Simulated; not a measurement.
A starting guess for Tl:

```
CELL_PARAMETERS angstrom
      3.46000     0.00000     0.00000
     -1.73000     2.99645     0.00000
      0.00000     0.00000     5.53254
ATOMIC_POSITIONS crystal
  Tl 0.33333 0.66667 0.75000
  Tl 0.66667 0.33333 0.25000
```

Q: What pressure does plane-wave PAW LDA find here?

A: -1.9 GPa.

Q: Cell and atoms are relaxed under the start's symmetry. What changes?

A: The volume shrinks by 5.1 % and the energy changes by -9 meV/atom; space group P6_3/mmc. Structure at the end of this first relaxation, on a coarse k-mesh:
```
CELL_PARAMETERS angstrom
      3.38777     0.00000     0.00000
     -1.69388     2.93389     0.00000
      0.00000     0.00000     5.47574
ATOMIC_POSITIONS crystal
  Tl 0.33333 0.66667 0.75000
  Tl 0.66667 0.33333 0.25000
```

Symmetry was held in the LDA relaxation. Scalar-relativistic: spin–orbit coupling is off unless named, which matters more the heavier the elements.

Potentials: the later of the program's two PAW sets.
